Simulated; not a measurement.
A short materials screen. A cold calorimeter or bolometer resolves small energies when its absorber holds little heat, and in an insulator that falls as (T/Θ)³.

The yardstick is diamond. A cube of 5 mm edge at 0.3 K; all rows have a gap at this level.

Levels of theory: Debye temperature: PBEsol, elastic tensor, Hill average; volume per atom, density: PBEsol, relaxed cell.

Runs started from generated or typed cells of the structure named: diamond. Not checked to be the ambient phase: K2PdBr4 (P4/mmm, tP7); K2PdF6 (P-3m1, hP9); K2PtCl4 (P4/mmm, tP7). Of the phases: diamond is metastable against graphite at zero pressure. Spin–orbit coupling is left out unless named.

```csv
crystal,Debye temperature (K),V (Å³/atom),density (g/cm³)
"K2PdBr4 (P4/mmm, tP7)",143,33.07,3.62
"diamond, reference",2230,5.61,3.56
"K2PdF6 (P-3m1, hP9)",230,14.72,3.74
"K2PtCl4 (P4/mmm, tP7)",166,28.56,3.45
```

Definitions used: C per volume = 1944 J/(K·mol)(T/Θ)³/(0.6022 V) = 3228 (T/Θ)³/V; thermodynamic noise = √(k_B T² C_total); relative noise = noise/noise_ref.

Q: From the table, find C, noise and relative noise for K2PdBr4 (P4/mmm, tP7).

A: 
C = 3228 × (0.3/143)³/33.07 = 9.013e-7 J/K per cm³; noise: 0.3 × √(1.3806×10⁻²³ × 9.013e-7 × 0.125)/1.602×10⁻¹⁹ = 2336 eV; relative noise: 2336/92.08 = 25.

Q: Which order results for relative noise (lowest first)?

A: The same steps for every row:

| crystal | C (J/K per cm³) | noise (eV) | noise (relative) |
|---|---|---|---|
| K2PdBr4 (P4/mmm, tP7) | 9.013e-7 | 2336 | 25 |
| diamond, reference | 1.401e-9 | 92.08 | 1.00 |
| K2PdF6 (P-3m1, hP9) | 4.866e-7 | 1716 | 18.6 |
| K2PtCl4 (P4/mmm, tP7) | 6.671e-7 | 2009 | 22 |

By relative noise (lowest first): diamond (1.00 ± 0.060), K2PdF6 (P-3m1, hP9) (18.6 ± 1.1), K2PtCl4 (P4/mmm, tP7) (22 ± 1.3), K2PdBr4 (P4/mmm, tP7) (25 ± 1.5). The ± follows from allowances picked for this note (Debye temperature 4 %, volume per atom 1 %), carried to first order and added in quadrature, each row's own inputs moving alone; ≈ joins neighbours closer than their two ± added in quadrature. On this figure 0 of 3 candidates do clearly better than the reference.

Θ comes from averaged elastic constants. Free carriers, two-level defects, nuclear spins and metal films add heat capacity that the Debye law lacks. Where several phases of a formula are at hand, those over 0.1 eV/atom above the lowest were not drawn (by r²SCAN where it compared them, else by the largest value; a layered or molecular lowest phase counts only with a dispersion term); other phases could lie lower still. Rows are perfect crystals in the structures named, stable or not; films, defects and interfaces will differ. The rows are a sample and no shortlist: familiar crystals first, some related and some not, whatever their agreement with measurement; tables with many equal figures were not kept. Limits of the draw: gap over 1 eV but for Si, Ge and GaAs, no magnets; for moduli and speeds, an anisotropy index under 2.5, no layered crystals; no unfamiliar magnets, and cubic perovskites only if shown or known to be stable. As a rule kept out of such tables: 4f compounds, open-shell compounds run without a Hubbard term, cells found unstable in the tests at hand, cells close to a higher symmetry, and runs set to a pressure or over 12 % in volume from the crystal's fullest run.
